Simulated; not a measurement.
MnO:
```cif
data_Mn4O4
_chemical_formula_sum 'Mn4 O4'
_space_group_name_H-M_alt 'P 1'
_space_group_IT_number 1
_cell_length_a 3.15813
_cell_length_b 4.29104
_cell_length_c 6.11270
_cell_angle_alpha 90.000
_cell_angle_beta 90.000
_cell_angle_gamma 90.000
loop_
_space_group_symop_operation_xyz
  'x, y, z'
loop_
_atom_site_label
_atom_site_type_symbol
_atom_site_fract_x
_atom_site_fract_y
_atom_site_fract_z
_atom_site_occupancy
Mn1 Mn 0.00000 0.50000 0.64695 1
Mn2 Mn 0.50000 0.00000 0.35305 1
Mn3 Mn 0.00000 0.50000 0.14696 1
Mn4 Mn 0.50000 0.00000 0.85304 1
O1 O 0.50000 0.50000 0.88783 1
O2 O 0.00000 0.00000 0.11217 1
O3 O 0.00000 0.00000 0.61216 1
O4 O 0.50000 0.50000 0.38784 1
```
The run started spin-polarised and ended antiferromagnetic, with the moments of Mn1 and Mn2 opposite to those of Mn3 and Mn4.

Relaxed with PBEsol.

Task: Which orbitals make up the states near the band edges in PBEsol in a plane-wave PAW code?

Result: Top 1 eV of the valence band: Mn 3d 68 %, O 2p 28 %. Bottom 1 eV of the conduction band: Mn 3d 88 %, O 2p 6 %. Projections are on Löwdin-orthogonalised atomic valence shells; empty p or d shells of many metals are not among them.

Task: Tabulate the density of states.

Result: States/eV per cell of 8 atoms, in 0.25 eV bins, energy from the valence-band maximum.

```
E (eV)  total  Mn 3d  O 2p  Mn 4s
------  -----  -----  ----  -----
-7.86    2.52   0.44  1.65   0.40
-7.61    3.83   0.65  2.55   0.56
-7.36    5.95   0.97  4.08   0.77
-7.11    9.23   1.25  6.79   0.91
-6.86    4.92   0.68  3.72   0.34
-6.61    2.06   0.37  1.47   0.14
-6.36    5.82   1.26  4.24   0.12
-6.11    8.83   2.55  5.99   0.09
-5.86   10.85   3.32  7.23   0.10
-5.61    8.97   2.42  6.28   0.10
-5.36   10.45   2.53  7.65   0.08
-5.11    9.00   1.82  6.96   0.05
-4.86    6.30   1.09  5.06   0.03
-4.61    3.18   0.60  2.52   0.01
-4.36    1.79   0.32  1.45   0.01
-4.11    0.81   0.12  0.68   0.00
-3.86    0.22   0.03  0.19   0.00
-3.61    0.00   0.00  0.00   0.00
-3.36    0.60   0.52  0.07   0.00
-3.11    2.21   1.91  0.26   0.01
-2.86    6.07   5.30  0.68   0.03
-2.61    8.34   7.44  0.80   0.04
-2.36   13.02  11.59  1.28   0.07
-2.11   15.35  13.30  1.86   0.12
-1.86    2.95   2.42  0.46   0.04
-1.61    3.10   2.56  0.35   0.05
-1.36    2.53   1.96  0.41   0.04
-1.11    7.10   5.24  1.47   0.11
-0.86   10.54   7.43  2.65   0.08
-0.61    3.04   1.99  0.89   0.04
-0.36    3.47   2.20  1.10   0.07
-0.11    1.67   1.03  0.58   0.03
0.14     0.00   0.00  0.00   0.00
0.39     0.01   0.00  0.00   0.01
0.64     0.32   0.21  0.02   0.05
0.89     3.49   3.01  0.24   0.09
1.14     8.92   7.94  0.52   0.15
1.39     8.39   7.49  0.50   0.13
1.64     9.30   8.25  0.54   0.22
1.89    17.56  16.10  0.84   0.28
2.14     4.86   4.01  0.24   0.33
2.39     4.91   3.89  0.37   0.33
2.64    10.48   8.28  1.22   0.44
2.89     8.47   6.58  1.28   0.27
3.14     3.38   2.43  0.58   0.21
3.39     2.43   1.60  0.47   0.24
3.64     0.75   0.20  0.17   0.27
3.89     0.88   0.17  0.20   0.35
4.14     1.12   0.17  0.24   0.46
4.39     1.52   0.19  0.28   0.59
4.64     1.41   0.15  0.26   0.56
4.89     1.58   0.16  0.28   0.63
5.14     1.76   0.17  0.30   0.71
```

Space group Pmmn. The first step of the workflow began from a Materials Project structure, measured or hypothetical; the Crystallography Open Database copy checked does not list it. It is not the phase usual at ambient conditions (space group No. 225). The PBEsol relaxation kept the symmetry of its start, as lowered by the spin order; of distortions, only those at the zone centre were tested, and one mode there is weakly imaginary (42i cm⁻¹). Magnetic state: antiferromagnetic, chosen from 5 collinear starts compared on coarse meshes (ties went to the first, and starts can fall back to one state), not a proven ground state. No Hubbard U is applied.

Potentials: the later of the program's two PAW sets.
